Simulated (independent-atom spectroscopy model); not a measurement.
Calculated: angle-resolved photoelectron peak ratio of a uniform film on a substrate, with effective attenuation lengths from TPP-2M inelastic mean free paths (nominal band gaps) corrected for elastic scattering by the single-scattering albedo, Dirac-Hartree-Slater cross sections, magic-angle geometry in the dipole approximation. Angles are from the surface normal. Film NbN (7.72 g/cm³) on MgO (3.58 g/cm³), photon energy 9251.7 eV, peaks Nb 2p3/2 (film) and Mg 1s (substrate).

Attenuation lengths: 7.41 nm for the film peak in the film, 8.43 nm for the substrate peak in the film and 12.8 nm in the substrate.

Question: The model is R = R∞·[1 − exp(−d/(L_f cos θ))]/exp(−d/(L_s cos θ)), with L_f and L_s the lengths of the film and substrate peaks in the film, and R∞ = 2.362 the ratio of the two bulk signals. How thick is the film?

```
emission angle (°)  film/substrate ratio
                 0                 0.443
                10                 0.451
                20                 0.474
                30                 0.517
                40                 0.591
                45                 0.645
                50                 0.717
                55                 0.814
```

Answer: d = 1.3 nm. At normal emission 1 − exp(−d/L_f) = 0.161 and exp(−d/L_s) = 0.857, which gives R ≈ 0.443.
